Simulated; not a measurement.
Ti5Si3:
```xyz
16
Lattice="7.4700 0.0000 0.0000 -3.7350 6.4692 0.0000 0.0000 0.0000 5.1292" Properties=species:S:1:pos:R:3 pbc="T T T"
Ti     0.0000     4.3128     0.0000
Ti     3.7350     2.1564     0.0000
Ti     3.7350     2.1564     2.5646
Ti     0.0000     4.3128     2.5646
Ti     1.8701     0.0000     1.2823
Ti     5.6000     0.0000     3.8469
Ti     0.9350     1.6195     3.8469
Ti     2.8000     4.8497     1.2823
Ti    -0.9350     1.6195     1.2823
Ti    -2.8000     4.8497     3.8469
Si     4.5425     0.0000     1.2823
Si     2.9275     0.0000     3.8469
Si     2.2713     3.9340     3.8469
Si     1.4637     2.5353     1.2823
Si    -2.2713     3.9340     1.2823
Si    -1.4637     2.5353     3.8469
```

Relaxed with PBE. Special points in fractions of this cell's reciprocal vectors: Γ (0.000, 0.000, 0.000); M (0.500, 0.000, 0.000); K (0.333, 0.333, 0.000); A (0.000, 0.000, 0.500); L (0.500, 0.000, 0.500); H (0.333, 0.333, 0.500).

List the band energies nearest the Fermi level at these points for DFT-PBE with PAW potentials.

In eV from the Fermi level; about four levels below and three above (degenerate sets whole), none deeper than 8.9 eV; points with the same levels are listed once.

```json
[
 {"k": "Γ", "below": "-0.93 -0.60 -0.60 -0.45", "above": "0.22 0.22 0.49 0.49"},
 {"k": "M", "below": "-0.59 -0.51 -0.31 -0.20", "above": "0.11 0.46 0.58"},
 {"k": "K", "below": "-0.46 -0.46 -0.41 -0.03 -0.03", "above": "0.53 0.53 0.59"},
 {"k": "A", "below": "-0.88 -0.88 -0.88 -0.88", "above": "0.37 0.37 0.39 0.39 0.39 0.39"},
 {"k": "L", "below": "-0.39 -0.39 -0.14 -0.14", "above": "0.51 0.51 0.59 0.59 0.59 0.59"},
 {"k": "H", "below": "-0.52 -0.52 -0.52 -0.52 -0.14 -0.14", "above": "0.38 0.38 0.38 0.38"}
]
```

Space group P6_3/mcm. The first step of the workflow began from a Materials Project structure, measured or hypothetical; the Crystallography Open Database files this formula in space group No. 193, but the cells were not matched. Whether it is the stable phase at ambient conditions was not checked. The PBE relaxation kept the symmetry of its start; its stability against distortions is not shown here. No spin polarisation was allowed.

Potentials: the earlier of the program's two PAW sets.
